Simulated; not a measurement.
Consider the following.

Rb₂TlAgF₆:
```cif
data_Ag4F24Rb8Tl4
_chemical_formula_sum 'Rb8 Tl4 Ag4 F24'
_space_group_name_H-M_alt 'Fm-3m'
_space_group_IT_number 225
_space_group_name_Hall '-F 4 2 3'
_cell_length_a 9.03716
_cell_length_b 9.03716
_cell_length_c 9.03716
_cell_angle_alpha 90.000
_cell_angle_beta 90.000
_cell_angle_gamma 90.000
loop_
_atom_site_label
_atom_site_type_symbol
_atom_site_symmetry_multiplicity
_atom_site_Wyckoff_symbol
_atom_site_fract_x
_atom_site_fract_y
_atom_site_fract_z
_atom_site_occupancy
Rb1 Rb 8 c 0.25000 0.25000 0.25000 1
Tl1 Tl 4 a 0.00000 0.00000 0.00000 1
Ag1 Ag 4 b 0.50000 0.50000 0.50000 1
F1 F 24 e 0.00000 0.00000 0.24040 1
```
(The calculation used a cell of 10 atoms; values per cell refer to that cell.)

This is the r²SCAN-relaxed structure.

All from r²SCAN (plane waves, PAW), unless another level is named. Give the Bader charges.

Rb +0.92, Tl +1.84, Ag +0.85, F -0.76 e.

The first step of the workflow began from a Materials Project structure, measured or hypothetical; the Crystallography Open Database copy checked does not list it. Whether it is the stable phase at ambient conditions was not checked. The r²SCAN relaxation kept the symmetry of its start; its stability against distortions is not shown here. The run is not spin-polarised. Spin–orbit coupling is left out wherever it is not named.

Potentials: the later of the program's two PAW sets.
